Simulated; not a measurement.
## MoS2 under strain — ³³S NMR of the central transition

Cell: an entry of the Crystallography Open Database (COD), relaxed with PBE at fixed cell and then changed (z compressed by 3 %, ions relaxed).

```
CELL_PARAMETERS angstrom
3.14000 0.00000 0.00000
-1.57000 2.71932 0.00000
0.00000 0.00000 12.15410
ATOMIC_POSITIONS crystal
Mo 0.33333 0.66667 0.25000
Mo 0.66667 0.33333 0.75000
S 0.33333 0.66667 0.62089
S 0.66667 0.33333 0.12089
S 0.33333 0.66667 0.87911
S 0.66667 0.33333 0.37911
```

Atoms are numbered from 1 in the order listed; like atoms form one site, named after its first atom.

All values are calculated (DFT, PBE, plane waves and PAW, scalar-relativistic, collinear spin, 420 eV cutoff, Γ-centred 16×16×4 k-points, Fermi–Dirac smearing 0.02 eV), not measured. Start moments as typed (μB): 2 on each Mo, none on the rest.

³³S has I = 3/2 and Q = -69.40 mb (Pyykkö 2018); at 11.7 T its Larmor frequency is ν₀ = 38.3 MHz. Only the quadrupole interaction is simulated: positions count from each site's isotropic chemical shift, and shift anisotropy, dipolar and J coupling are left out.

Q: What does the ³³S spectrum (static powder) show for each site?

A: 

| site | first shell | C_Q (MHz) | η | P_Q (MHz) | δ_QIS (ppm) | breadth (kHz) |
| --- | --- | --- | --- | --- | --- | --- |
| S | 3 Mo at 2.40 Å | 8.53 | 0.00 | 8.53 | -1242 | 248 |

δ_QIS = −(ν_Q²/30ν₀²)[I(I+1) − 3/4](1 + η²/3) × 10⁶ ppm with ν_Q = 3|C_Q|/[2I(2I−1)]; it falls as 1/B₀² in ppm, and the breadth as 1/B₀ in kHz.

An axis of threefold or higher order runs through S, so V_zz lies along it and η is zero.

Without spin–orbit coupling (the program notes it for Mo) the gradients can shift by some per cent, and by up to a factor of two, as the program warns. The start moments die out, and the run ends without spin.

Cost: the run behind this (6 atoms in its input) took 33 s (wall time) on one thread of AMD EPYC 9R45 (Zen 5), with a peak memory of 0.88 GiB. The command was `dft run input.yaml --threads 1 --pin off --max-ram 3072MiB --backend cpu --events-out ev --progress --plain --runs-dir out`. The host was shared with other jobs. The program was a development build.
